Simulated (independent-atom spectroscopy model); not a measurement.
Simulated ion backscattering from a thin film (Rutherford cross sections with L'Ecuyer screening, mean atomic weights, no energy loss or resonances); ideal resolution, and atoms about as light as the ion give no peak. Conditions: 2 MeV ⁴He ions, scattering angle 160°.

Q: Every element of the compound shows at least one peak. Which elements are present, and in what ratio?

```tsv
energy (keV)	relative intensity
742	21.7
1474	100.0
```

In this model the signal per atom, relative to the largest, is 0.109 for the peak at 742, 1.00 for the peak at 1474.

A: VO₂. Assignments: 742 O, 1474 V. Intensity over signal per atom gives O 21.7/0.109 ≈ 200, V 100.0/1.00 ≈ 100, in the ratio 2 : 1.
